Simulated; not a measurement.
MnS: collinear spin orders tried at one geometry (relaxed with r²SCAN), each a single point on a coarse k-mesh and not all checked for lower states; spin gives the starting moment in μB.

A:
```yaml
crystal:
  lattice:
    - [0.00000, 2.60984, 2.60984]
    - [2.60984, 0.00000, 2.60984]
    - [2.60984, 2.60984, 0.00000]
  atoms:
    - { symbol: Mn, position: [0.00000, 0.00000, 0.00000], spin: 4.7 }
    - { symbol: S, position: [0.50000, 0.50000, 0.50000], spin: 0.3 }
```

B:
```yaml
crystal:
  lattice:
    - [3.69087, 0.00000, 0.00000]
    - [0.00000, 3.69087, 0.00000]
    - [0.00000, 0.00000, 5.21968]
  atoms:
    - { symbol: Mn, position: [0.00000, 0.00000, 0.00000], spin: 4.7 }
    - { symbol: S, position: [0.00000, 0.00000, 0.50000], spin: 0.3 }
    - { symbol: Mn, position: [0.50000, 0.50000, 0.50000], spin: -4.7 }
    - { symbol: S, position: [0.50000, 0.50000, 0.00000], spin: -0.3 }
```

C:
```yaml
crystal:
  lattice:
    - [1.84543, 1.06546, 6.02716]
    - [-1.84543, 1.06546, 6.02716]
    - [0.00000, -2.13092, 6.02716]
  atoms:
    - { symbol: Mn, position: [0.00000, 0.00000, 0.00000], spin: 4.7 }
    - { symbol: S, position: [0.75000, 0.75000, 0.75000], spin: 0.3 }
    - { symbol: Mn, position: [0.50000, 0.50000, 0.50000], spin: -4.7 }
    - { symbol: S, position: [0.25000, 0.25000, 0.25000], spin: -0.3 }
```

### Question
Rank these by energy (lowest first), as the unnamed program at the r²SCAN level (PAW) gives it.

### Answer
C (0 meV/atom), B (40 meV/atom), A (54 meV/atom)

Largest site moments (Löwdin): A 4.69, B 4.66, C 4.56 μB.

Space group Fm-3m (rock salt), spins aside: all three cells describe the same cubic atomic structure, with no relaxation for each spin order. The runs shown start from the moments given; the last run of the workflow is antiferromagnetic, chosen from 3 collinear starts compared on coarse meshes (ties went to the first, and starts can fall back to one state), not a proven ground state. No Hubbard U is applied.

Potentials: the later of the program's two PAW sets.
